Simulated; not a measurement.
Question: Monolayer Be₂Si (1T M2X-type, P-3m1 in the vacuum cell, 3 atoms) is relaxed with PBE in a plane-wave PAW code. What in-plane lattice and thickness result?

Answer: a = 2.409 Å; 4.03 Å between the outermost nuclei.

Electronic character: metallic. Work function: 4.63 eV. Highest zone-centre frequency: 390 cm⁻¹. Dynamical stability at Γ: no clearly imaginary mode.

The layer was typed in or built on a layer type; whether it exists free-standing was not checked. Symmetry was held in the PBE relaxation. As this level gives no gap, phonon frequencies hold no LO–TO term and depend on the k-mesh and smearing (Fermi–Dirac, 0.1 eV here).

Potentials: the later of the program's two PAW sets.
